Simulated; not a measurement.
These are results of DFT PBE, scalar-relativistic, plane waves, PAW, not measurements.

Structure of BaCl₂O₈:

```
CELL_PARAMETERS angstrom
0.00000 5.91451 7.33802
3.75400 0.00000 7.33802
3.75400 5.91451 0.00000
ATOMIC_POSITIONS crystal
Ba 0.50000 0.50000 0.50000
Ba 0.75000 0.75000 0.75000
Cl 0.80239 0.19761 0.80239
Cl 0.19761 0.80239 0.19761
Cl 0.44761 0.05239 0.44761
Cl 0.05239 0.44761 0.05239
O 0.68526 0.15772 0.76849
O 0.38853 0.76849 0.15772
O 0.15772 0.68526 0.38853
O 0.76849 0.38853 0.68526
O 0.56474 0.09228 0.48151
O 0.86147 0.48151 0.09228
O 0.09228 0.56474 0.86147
O 0.48151 0.86147 0.56474
O 0.04469 0.99355 0.69894
O 0.26282 0.69894 0.99355
O 0.99355 0.04469 0.26282
O 0.69894 0.26282 0.04469
O 0.20531 0.25645 0.55106
O 0.98718 0.55106 0.25645
O 0.25645 0.20531 0.98718
O 0.55106 0.98718 0.20531
```

Settings: cutoff 420 eV, Γ-centred mesh 4×4×4 on the computed 22-atom cell, Gaussian smearing of 0.02 eV; no spin polarisation.

Levels along Γ–Y–T–Z–Γ–Σ0 | U0–T | Y–C0 | A0–Z, in eV from a zero inside the gap, sorted by energy at each point. Points in fractions of the primitive reciprocal vectors: Γ (0.000 0.000 0.000), Y (0.500 0.000 0.500), T (1.000 0.500 0.500), Z (0.500 0.500 0.000), Σ0 (0.000 0.416 0.416), U0 (1.000 0.584 0.584), C0 (0.500 0.215 0.715), A0 (0.500 0.785 0.285).
```
point k (1/Å, with 2π) band 69  band 70  band 71  band 72  band 73  band 74  band 75
    Γ             0.000    -2.98    -2.82    -2.76    -2.73     2.73     3.34     3.35
    -             0.106    -2.98    -2.82    -2.76    -2.74     2.80     3.30     3.36
    -             0.212    -2.97    -2.84    -2.79    -2.77     2.97     3.22     3.40
    -             0.319    -2.95    -2.86    -2.82    -2.82     3.17     3.21     3.48
    -             0.425    -2.93    -2.89    -2.88    -2.87     3.19     3.40     3.53
    Y             0.531    -2.93    -2.93    -2.91    -2.91     3.28     3.28     3.73
    -             0.617    -2.93    -2.93    -2.90    -2.90     3.29     3.29     3.71
    -             0.702    -2.93    -2.93    -2.88    -2.88     3.32     3.32     3.69
    -             0.788    -2.94    -2.94    -2.86    -2.86     3.34     3.34     3.69
    -             0.874    -2.94    -2.94    -2.85    -2.85     3.34     3.34     3.69
    T             0.959    -2.94    -2.94    -2.85    -2.85     3.34     3.34     3.70
    -             1.065    -2.91    -2.91    -2.85    -2.85     3.31     3.31     3.77
    -             1.172    -2.88    -2.88    -2.83    -2.83     3.27     3.27     3.92
    -             1.278    -2.88    -2.88    -2.79    -2.79     3.27     3.27     3.80
    -             1.384    -2.89    -2.89    -2.76    -2.76     3.32     3.32     3.62
    Z             1.490    -2.89    -2.89    -2.75    -2.75     3.38     3.38     3.52
    -             1.576    -2.91    -2.87    -2.76    -2.75     3.34     3.37     3.40
    -             1.662    -2.93    -2.85    -2.76    -2.74     3.12     3.35     3.40
    -             1.747    -2.96    -2.83    -2.76    -2.74     2.92     3.35     3.39
    -             1.833    -2.97    -2.82    -2.76    -2.73     2.79     3.35     3.36
    Γ             1.919    -2.98    -2.82    -2.76    -2.73     2.73     3.34     3.35
    -             2.058    -2.98    -2.83    -2.77    -2.75     2.86     3.34     3.35
    -             2.197    -2.99    -2.87    -2.80    -2.79     3.15     3.37     3.40
    -             2.337    -2.98    -2.94    -2.87    -2.82     3.33     3.44     3.47
    -             2.476    -3.01    -2.95    -2.94    -2.82     3.27     3.37     3.68
   Σ0             2.615    -2.98    -2.93    -2.92    -2.82     3.25     3.48     3.53
   U0             2.615    -2.98    -2.93    -2.92    -2.82     3.25     3.48     3.53
    -             2.643    -2.98    -2.93    -2.90    -2.82     3.26     3.49     3.52
    -             2.671    -2.97    -2.93    -2.88    -2.83     3.28     3.45     3.57
    -             2.699    -2.96    -2.94    -2.87    -2.83     3.29     3.41     3.61
    -             2.727    -2.95    -2.94    -2.86    -2.84     3.32     3.37     3.65
    T             2.755    -2.94    -2.94    -2.85    -2.85     3.34     3.34     3.70
    Y             2.755    -2.93    -2.93    -2.91    -2.91     3.28     3.28     3.73
    -             2.827    -2.93    -2.93    -2.91    -2.91     3.29     3.29     3.68
    -             2.899    -2.94    -2.94    -2.91    -2.91     3.33     3.33     3.62
    -             2.971    -2.96    -2.96    -2.91    -2.91     3.37     3.37     3.59
    -             3.043    -2.99    -2.99    -2.90    -2.90     3.38     3.38     3.63
   C0             3.115    -3.01    -3.01    -2.88    -2.88     3.36     3.36     3.71
   A0             3.115    -3.01    -3.01    -2.88    -2.88     3.36     3.36     3.71
    -             3.210    -2.99    -2.99    -2.84    -2.84     3.32     3.32     3.75
    -             3.306    -2.95    -2.95    -2.81    -2.81     3.29     3.29     3.83
    -             3.401    -2.92    -2.92    -2.78    -2.78     3.29     3.29     3.81
    -             3.497    -2.89    -2.89    -2.76    -2.76     3.33     3.33     3.63
    Z             3.592    -2.89    -2.89    -2.75    -2.75     3.38     3.38     3.52
```

Spin-orbit coupling is left out, which matters for the bands of heavy elements.

Cost: 1 run of about 6.5 core-minutes, on Arm Neoverse V1 (shared hosts).